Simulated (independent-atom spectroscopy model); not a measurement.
Electron-excited X-ray lines of Na₂ThP₂O₈

Material: Na₂ThP₂O₈, density 4.856 g/cm³ (from a DFT-relaxed cell). Calculated thin-foil intensities (RBEB ionisation, xraylib yields and rates) for an ideal detector. Only a fixed set of main lines is modelled (Kα, Kβ; from Sc Lℓ, Lη, Lα, Lβ1-4,6,15, Lγ1-3; from Gd Mα and Mβ, which are rough), and Siegbahn partners within 80 eV are merged at their weighted mean. Lines under 0.5 % are left out.

Input settings:

```yaml
task: "edx"
elements: ["Na", "Th", "P", "O"]
counts: [2, 1, 2, 8]
density: 4.856   # g/cm^3
beam_energy: 100.0   # keV
range_end: 20   # keV
```

Conditions: 100 keV beam, spectrum up to 20 keV.

| energy (keV) | assignment | relative intensity |
| --- | --- | --- |
| 0.525 | O Kα1,2 | 100.0 |
| 1.041 | Na Kα1,2 | 33.9 |
| 2.010 | P Kα1,2 | 41.9 |
| 2.136 | P Kβ1,3 | 1.9 |
| 2.996 | Th Mα1,2 | 41.2 |
| 3.147 | Th Mβ | 24.0 |
| 11.118 | Th Lℓ | 0.98 |
| 12.809 | Th Lα2 | 1.7 |
| 12.968 | Th Lα1 | 14.7 |
| 15.619 | Th Lβ2,15 | 3.4 |
| 15.641 | Th Lβ4 | 0.68 |
| 16.202 | Th Lβ1 | 5.0 |
| 16.426 | Th Lβ3 | 0.62 |
| 18.980 | Th Lγ1 | 1.1 |

Task: How do the shares of the listed intensity compare with the atomic fractions?

Result: O: 36.9 % of the intensity, 61.5 % of the atoms; Th: 34.5 % of the intensity, 7.7 % of the atoms; P: 16.1 % of the intensity, 15.4 % of the atoms; Na: 12.5 % of the intensity, 15.4 % of the atoms. Ionisation cross sections and fluorescence yields differ from line to line.
